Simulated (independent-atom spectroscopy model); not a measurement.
Simulated ion backscattering from a thin film (Rutherford cross sections with L'Ecuyer screening, mean atomic weights, no energy loss or resonances); ideal resolution, and atoms about as light as the ion give no peak. Conditions: 2 MeV ⁴He ions, scattering angle 150°.

Question: Which composition gives this spectrum?

```
energy (keV)  relative intensity
         467                0.67
        1552                79.6
        1799               100.0
```

In this model the signal per atom, relative to the largest, is 0.00561 for the peak at 467, 0.210 for the peak at 1552, 1.00 for the peak at 1799.

A. Pr₅Co₂B₆
B. Pr₃Co₁₃B₂
C. Pr₅Co₁₉B₆
D. PrCo₂B₂

Answer: C. Assignments: 467 B, 1552 Co, 1799 Pr. Intensity over signal per atom gives B 0.67/0.00561 ≈ 120, Co 79.6/0.210 ≈ 380, Pr 100.0/1.00 ≈ 100, in the ratio 6 : 19 : 5.
